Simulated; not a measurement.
HfW$_{2}$C$_{2}$O$_{2}$:
```yaml
crystal:
  lattice:
    - [2.99280, 0.00000, 0.00000]
    - [-1.49640, 2.59184, 0.00000]
    - [0.00000, 0.00000, 42.00000]
  atoms:
    - { symbol: O, position: [0.66667, 0.33333, 0.40770] }
    - { symbol: W, position: [0.33333, 0.66667, 0.43587] }
    - { symbol: C, position: [0.66667, 0.33333, 0.46623] }
    - { symbol: Hf, position: [0.00000, 0.00000, 0.50000] }
    - { symbol: C, position: [0.33333, 0.66667, 0.53377] }
    - { symbol: W, position: [0.66667, 0.33333, 0.56413] }
    - { symbol: O, position: [0.33333, 0.66667, 0.59230] }
```
Free-standing layer in the xy plane with vacuum along z and no interaction between images.

Relaxed with r²SCAN+D4. Plane-wave PAW r²SCAN+D4 gives no gap.

Task: What gap does HSE06 give on the same cell (PAW)?

Result: It stays without a gap at the points solved. The hybrid was solved on a coarser mesh and at special points; its gap is the smallest among all of these. On such a mesh it can open a false gap in a semimetal.

```csv
k,v1 r²SCAN+D4,c1 r²SCAN+D4,v1 HSE06,c1 HSE06
Γ,0.00,0.00,0.00,0.00
M,-1.48,0.78,?,?
K,-1.39,0.74,?,?
```

Task: Top valence (v1) and lowest conduction level (c1) in eV from each method's valence maximum (which need not be a listed point): supply the withheld HSE06 values.

Result: 
- K, v1 HSE06: -1.74
- K, c1 HSE06: 0.80
- M, v1 HSE06: -1.90
- M, c1 HSE06: 0.86

Cost on shared cores: the r²SCAN+D4 run (SCF on a 24×24×1 mesh, then bands and DOS) very roughly 9 core-minutes, the HSE06 run (SCF on 9×9×1, then a few points) very roughly 10 core-minutes; the tasks are unlike.

Space group P-3m1 (ordered double-metal MXene-type). The layer was typed in or built on a layer type; whether it exists free-standing was not checked. Symmetry was held in the r²SCAN+D4 relaxation; whether a distortion lowers the energy is not shown. No spin polarisation was allowed. No Hubbard U is applied. The gap is zero because v1 and c1 are a degenerate pair at Γ, held together by the layer's symmetry, so the hybrid doesn't part them. Both runs are scalar-relativistic: spin–orbit coupling, strong in W and Hf, is left out and can split this pair and open a gap.

Potentials: the later of the program's two PAW sets.
